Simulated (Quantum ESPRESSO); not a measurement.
```
MoSe2
1.0
    3.28337     0.00000     0.00000
   -1.64169     2.84349     0.00000
    0.00000     0.00000    16.30000
Se Mo
2 1
Cartesian
  0.00000   1.89566  -1.67504
  0.00000   1.89566   1.67504
  1.64169   0.94783   0.00000
```

The layer was cut from Materials Project entry mp-1634 and relaxed with PBE+D3(BJ) in a cell 16.3 Å high, with the Coulomb interaction truncated along z.

Question: What does norm-conserving PBE (stringent potentials; Quantum ESPRESSO, 104 Ry, without SOC) give for the electronic structure near the Fermi level?

Answer: The PBE gap is direct, 1.55 eV at K. The valence-band maximum lies 5.26 eV below the vacuum level. Spin-orbit splittings are left out.
